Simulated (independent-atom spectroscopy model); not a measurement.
Sr₄Cl₆O: photoelectron survey

Material: Sr₄Cl₆O, density 3.399 g/cm³ (from a DFT-relaxed cell). Simulated survey. Each area is atoms × Dirac-Hartree-Slater cross section × dipole angular factor (unpolarised light) × TPP-2M mean free path, with flat transmission and tabulated elemental binding energies, so there are no chemical shifts. The TPP-2M gap parameter is set to 0, which shortens the paths if the solid is an insulator. At this photon energy non-dipole terms are ignored and TPP-2M is extrapolated. Listed are full shells bound by more than 14 eV, with kinetic energy above 150 eV and area above 1 % of the strongest (a doublet is listed only if both partners pass the cuts on binding and kinetic energy, and then whole if its stronger partner passes 1 %); Auger lines and the 2s levels of N, O and F are left out, and shallow levels are bands in real solids.

Input settings:

```yaml
task: "xps"
elements: ["Sr", "Cl", "O"]
counts: [4, 6, 1]
density: 3.399   # g/cm^3
photon_energy: 9251.7   # eV
source_analyser_angle: 90   # deg
valence_electrons: 56
tpp_gap_parameter: 0.0   # eV
```

Conditions: photon energy 9251.7 eV, 90° between source and analyser.

| binding energy (eV) | assignment | relative intensity |
| --- | --- | --- |
| 20.1 | Sr 4p3/2 | 1.2 |
| 21.6 | Sr 4p1/2 | 0.67 |
| 38.9 | Sr 4s | 2.3 |
| 200.0 | Cl 2p3/2 | 1.0 |
| 202.0 | Cl 2p1/2 | 0.54 |
| 270.0 | Sr 3p3/2 | 9.9 |
| 270.0 | Cl 2s | 9.0 |
| 280.3 | Sr 3p1/2 | 5.5 |
| 358.7 | Sr 3s | 15.2 |
| 532.0 | O 1s | 1.0 |
| 1940.0 | Sr 2p3/2 | 57.0 |
| 2007.0 | Sr 2p1/2 | 31.8 |
| 2216.0 | Sr 2s | 73.9 |
| 2822.0 | Cl 1s | 100.0 |

Question: How do the shares of the listed intensity compare with the atomic fractions?

Answer: Sr: 63.9 % of the intensity, 36.4 % of the atoms; Cl: 35.8 % of the intensity, 54.5 % of the atoms; O: 0.3 % of the intensity, 9.1 % of the atoms. Subshell cross sections and mean free paths differ from peak to peak.
